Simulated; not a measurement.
Relaxed FeCo (CsCl type):

```xyz
2
Lattice="2.8388 0.0000 0.0000 0.0000 2.8388 0.0000 0.0000 0.0000 2.8388" Properties=species:S:1:pos:R:3 pbc="T T T"
Fe     0.0000     0.0000     0.0000
Co     1.4194     1.4194     1.4194
```

Scan: atom 1 (Fe, nearest neighbour Co at 2.458 Å; its periodic images, 2.8 Å or more away, move with it) is displaced along Cartesian z, direction (0.000, 0.000, 1.000) in Cartesian axes, by s. The other atoms stay.

The numbers are results of r2SCAN (plane waves to 500 eV, PAW, scalar-relativistic), not measurements. k mesh 13×13×13 (Γ-centred), Fermi-Dirac smearing 0.05 eV. With partly filled bands, energies and forces of such displacements shift with the k mesh and the smearing. F∥ is the force on the atom along that direction. On this mesh the relaxed cell isn't quite at rest: it carries a pressure of 0.1 GPa (compression positive) at the zero of the scan. FeCo was relaxed with its symmetry unable to fall. Relaxed FeCo ends ferromagnetic. The PAW data are the program's earlier set. Other magnetic orders were not checked, so this need not be the ground state.

| s (Å) | F∥ (eV/Å) | moment (μB/cell) |
|---|---|---|
| -0.490 | (withheld) | 4.62 |
| -0.392 | 3.065 | 4.69 |
| -0.294 | 2.376 | 4.75 |
| -0.196 | 1.614 | 4.80 |
| -0.098 | 0.807 | 4.83 |
| 0.000 | 0.000 | 4.84 |
| 0.098 | -0.807 | 4.83 |
| 0.196 | -1.614 | 4.80 |
| 0.294 | -2.376 | 4.75 |
| 0.392 | -3.065 | 4.69 |
| 0.490 | (withheld) | 4.62 |

Task: What belongs in the gaps?

Result: 
- -0.490, F∥ (eV/Å): 3.635
- 0.490, F∥ (eV/Å): -3.635

(For displaced atoms, the force is minus the slope of the energy, and its curvature is a force constant, which sets phonon frequencies.)
